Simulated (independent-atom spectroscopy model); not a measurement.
# InSb: neutron scattering length density

Material: InSb, density 5.78 g/cm³ (nominal value). Computed from tabulated neutron scattering lengths and cross sections; absorption goes as the wavelength, and magnetic scattering is left out. The compound holds a resonant absorber, so the scattering length and the 1/v rule are uncertain.

Wavelength 2.36 Å.

```
Scattering length density                                : 1.42 × 10⁻⁶ Å⁻²
Critical q                                               : 0.00844 Å⁻¹
Absorption coefficient                                   : 3.84 cm⁻¹
Incoherent coefficient                                   : 0.00795 cm⁻¹
N × coherent cross section (no crystal structure)        : 0.0880 cm⁻¹
1/e length, absorption and incoherent                    : 2.60 mm
X-ray scattering length density at Cu Kα (rₑNΣf₁, Henke) : 41.5 × 10⁻⁶ Å⁻²
```
